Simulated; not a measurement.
AlBO3:
```cif
data_Al6B6O18
_chemical_formula_sum 'Al6 B6 O18'
_space_group_name_H-M_alt 'R-3c :H'
_space_group_IT_number 167
_space_group_name_Hall '-R 3 2"c'
_cell_length_a 4.46469
_cell_length_b 4.46469
_cell_length_c 13.75146
_cell_angle_alpha 90.000
_cell_angle_beta 90.000
_cell_angle_gamma 120.000
loop_
_atom_site_label
_atom_site_type_symbol
_atom_site_symmetry_multiplicity
_atom_site_Wyckoff_symbol
_atom_site_fract_x
_atom_site_fract_y
_atom_site_fract_z
_atom_site_occupancy
Al1 Al 6 b 0.00000 0.00000 0.00000 1
B1 B 6 a 0.00000 0.00000 0.25000 1
O1 O 18 e 0.30851 0.30851 0.75000 1
```
(The calculation used a cell of 10 atoms; values per cell refer to that cell.)

Relaxed at zero pressure with r²SCAN (plane waves, PAW).

Task: The volume is raised by 9 % and shape and atoms relax at that volume. What pressure results, and how do the axes share the change?

Result: -15.8 GPa; a 2.2 %, b 2.2 %, c 4.3 %; the energy rises by 38 meV/atom.

Task: The gap sampled on the k-mesh is 6.86 eV before. And after?

Result: 6.32 eV.

Task: Give the new structure.

Result: 
Space group R-3c, hexagonal axes (No. 167); a = 4.564 Å, b = 4.564 Å, c = 14.341 Å, α = 90.00°, β = 90.00°, γ = 120.00°

```tsv
atom	site	symmetry	x	y	z
Al	6b	-3.	0.0000	0.0000	0.0000
B	6a	32	0.0000	0.0000	0.2500
O	18e	.2	0.3050	0.3050	0.2500
```

The phase is kept; no other phase was compared at this pressure.

The first step of the workflow began from a Materials Project structure, measured or hypothetical; the Crystallography Open Database files this formula in space group No. 167, but the cells were not matched. Its standing as an ambient phase is unchecked. Symmetry was held in the r²SCAN relaxation; its stability against distortions is not shown here.

Potentials: the later of the program's two PAW sets.
